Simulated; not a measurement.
Q: A sheet of FSi₂ (diamond (111) sheet of 2 bilayers, P-3m1 in the vacuum cell, 6 atoms) is relaxed with DFT-r²SCAN+D4 with PAW potentials. What in-plane lattice and thickness result?

A: a = 3.867 Å; 7.05 Å between the outermost nuclei.

Band gap: 1.30 eV (indirect). Valence-band maximum: at Γ. Conduction-band minimum: at M. Ionisation potential (Kohn–Sham): 6.61 eV. Electron affinity (Kohn–Sham): 5.30 eV. Hole effective mass, in the valley at Γ: band 1: 0.83 mₑ; band 2: 0.13 mₑ. HSE06 gap on the r²SCAN+D4 cell: 1.75 eV. HSE06 ionisation potential: 7.00 eV. Bader charges: Si -0.01 to +0.88, F -0.87 e.

The layer was typed in or built on a layer type; whether it exists free-standing was not checked. The r²SCAN+D4 relaxation kept the symmetry of its start; its stability against distortions is not shown here.

Potentials: the later of the program's two PAW sets.
